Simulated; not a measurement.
A starting guess for SnC:

```
CELL_PARAMETERS angstrom
      0.00000     2.55000     2.55000
      2.55000     0.00000     2.55000
      2.55000     2.55000     0.00000
ATOMIC_POSITIONS crystal
  Sn 0.00000 0.00000 0.00000
  C  0.25000 0.25000 0.25000
```

### Question
What pressure does PBEsol in a plane-wave PAW code find here?

### Answer
-4.8 GPa.

### Question
Cell and atoms are relaxed under the start's symmetry. What changes?

### Answer
The volume shrinks by 3.8 % and the energy changes by -10 meV/atom; space group F-43m. Structure at the end of this first relaxation, on a coarse k-mesh:
```
CELL_PARAMETERS angstrom
      0.00000     2.51687     2.51687
      2.51687     0.00000     2.51687
      2.51687     2.51687     0.00000
ATOMIC_POSITIONS crystal
  Sn 0.00000 0.00000 0.00000
  C  0.25000 0.25000 0.25000
```

The start of the workflow was typed in or built on a structure type; neither database checked (COD, Materials Project) lists it. Its standing as an ambient phase is unchecked. The cell was relaxed with PBEsol under the symmetry of its start; its stability against distortions is not shown here. Its formation energy is positive at this level, so the cell may be metastable or incomplete. Spin–orbit coupling is left out wherever it is not named.

Potentials: the later of the program's two PAW sets.
